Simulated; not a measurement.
**Calculated ¹²³Sb NMR of the central transition for BaNaSbSe₃**

Cell: a refined structure from the COD whose atoms were relaxed with PBE, the cell held.

Space group P2_1/c (No. 14); a = 6.2910, b = 14.8000, c = 8.0720 Å, β = 105.48°.

```csv
site,Wyckoff,site symmetry,x,y,z
Na,4e,1,0.7479,0.2855,0.0745
Ba,4e,1,0.1745,0.4203,0.7799
Sb,4e,1,0.3772,0.4010,0.3386
Se13,4e,1,0.2601,0.2781,0.1038
Se17,4e,1,0.1958,0.6190,0.6053
Se21,4e,1,0.3016,0.5446,0.1434
```

One atom of each set is listed.

All values are calculated (DFT, PBE, plane waves and PAW, scalar-relativistic, 420 eV cutoff, Γ-centred 5×2×4 k-points, Fermi–Dirac smearing 0.02 eV), not measured.

¹²³Sb has I = 7/2 and Q = -692.0 mb (Pyykkö 2018); at 21.1 T its Larmor frequency is ν₀ = 117.2 MHz (from the bare nuclear moment; shielding lowers the observed one by a per cent or two). Only the quadrupole interaction is simulated: positions count from each site's isotropic chemical shift, and shift anisotropy, dipolar and J coupling are left out.

Problem. Give C_Q, η, the quadrupolar product P_Q = |C_Q|(1 + η²/3)^½, the second-order isotropic shift and the breadth of the pattern (static powder) for each Sb site.

Solution. 

```json
{"site": "Sb", "first shell": "3 Se at 2.59–2.62 Å", "C_Q (MHz)": "321", "η": "0.23", "P_Q (MHz)": "324", "δ_QIS (ppm)": "-19487", "breadth (kHz)": "14098"}
```

δ_QIS = −(ν_Q²/30ν₀²)[I(I+1) − 3/4](1 + η²/3) × 10⁶ ppm with ν_Q = 3|C_Q|/[2I(2I−1)]; it falls as 1/B₀² in ppm, and the breadth as 1/B₀ in kHz.

With ν_Q/ν₀ up to 0.20, terms beyond second order are no longer negligible.

Without spin–orbit coupling (the program notes it for Sb) the gradients can shift by some per cent, and by up to a factor of two, as the program warns. With these PAW files V_zz is typically within 2 to 3 % of all-electron values, but misses above 10 % occur on Sb.

The relaxation (4 steps) took 2.5 min of wall time (9.7 min of CPU time) and 4.7 GiB at its peak, on 4 threads of Intel Xeon Platinum 8488C (Sapphire Rapids) (x86_64; 48 cores open to the job, memory cap 8.0 GiB, no GPU), a shared host with a load of 0.3 a core.
